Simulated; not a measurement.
AlB2 in space group P6/mmm (No. 191; Al on 1a, B on 2d) at seven volumes, PBEsol (plane waves, PAW), shape and atoms relaxed at each. One row is withheld.

| V (Å³/atom) | P (GPa) |
|---|---|
| 7.704 | 20.84 |
| 7.958 | ? |
| 8.212 | 5.95 |
| 8.466 | 0.00 |
| 8.720 | -5.11 |
| 8.974 | -9.47 |
| 9.228 | -13.28 |

Question: Fit the shown pressures and predict the withheld one.

Answer: Third-order Birch–Murnaghan: P = (3/2)B₀(x^(7/2) − x^(5/2))[1 + (3/4)(B′ − 4)(x − 1)] with x = (V₀/V)^(2/3). Least squares on the six rows gives V₀ = 8.466 Å³/atom, B₀ = 183.0 GPa, B′ = 3.98. At V = 7.958, x = 1.0421 and P = 12.81 GPa. The run itself gave 12.92 GPa.

The cell was relaxed with PBEsol under the symmetry of its start.

Potentials: the earlier of the program's two PAW sets. The files were generated under PBE; for other functionals the program regenerates the frozen cores, and for LDA and PBEsol the local potential too.
